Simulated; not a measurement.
# CdSe, one structure, two calculations

Cell: an entry of the Crystallography Open Database (COD), its atoms then relaxed with PBE in this cell.

```
Cd Se
1.0
     4.30000    0.00000    0.00000
    -2.15000    3.72391    0.00000
     0.00000    0.00000    7.02000
Cd Se
2 2
Direct
  0.33333 0.66667 0.00486
  0.66667 0.33333 0.50486
  0.33333 0.66667 0.38014
  0.66667 0.33333 0.88014
```

Sites (sets of like atoms) are named by element and the number of their first atom in this list.

First run. All values are calculated (DFT, PBE, plane waves and PAW, scalar-relativistic, 420 eV cutoff, Γ-centred 8×8×4 k-points, Fermi–Dirac smearing 0.02 eV), not measured.

```
site  atom  V_zz (10²¹ V/m²)     η
  Cd     1             0.078  0.00
  Se     3              0.27  0.00
```

Second run. The same atoms and settings, except that the cutoff is 550 eV.

**Question.** What does the second run give?

**Answer.** 

```tsv
site	atom	V_zz	η	change of V_zz
Cd	1	0.075	0.00	0.00
Se	3	0.27	0.00	0.00
```

No V_zz moves by more than 0.01.

Without spin–orbit coupling (the program notes it for Cd) the gradients can shift by some per cent, and by up to a factor of two, as the program warns. With a gap of 0.7 eV on this mesh, small gradients can still move by 0.1 × 10²¹ V/m² or more as the k-mesh gets denser.

Time and hardware: of two timed runs behind this (inputs of 4 atoms), the shorter took 20 s of wall time and the longer 28 s, on one thread of Arm Neoverse V2. Launch command: `dft run input.yaml --threads 1 --pin off --max-ram 3072MiB --backend cpu --events-out ev --progress --plain --runs-dir out`. The hosts were shared, so the times are rough. The program was a development build.
